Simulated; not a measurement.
In PBE (plane waves, PAW), TiTe2 in the CdI2 type structure (P-3m1) relaxes to a = 3.772 Å, c = 6.876 Å. Ti has 6 nearest neighbours from 2.78 Å (octahedral); Te has 3 nearest neighbours from 2.78 Å (trigonal pyramidal). Against the elements it lies at -0.70 eV/atom, with no fitted shifts.

Electronic character: metallic (no gap).

The cell was relaxed with PBE under the symmetry of its start. The run is not spin-polarised. A crystal of weakly bound layers computed without a dispersion correction: the cell and the soft elastic constants depend strongly on that. The references are the lowest solids computed at this level, not always the standard phases. Scalar-relativistic: spin–orbit coupling is off unless named, which matters more the heavier the elements.

Potentials: the later of the program's two PAW sets.
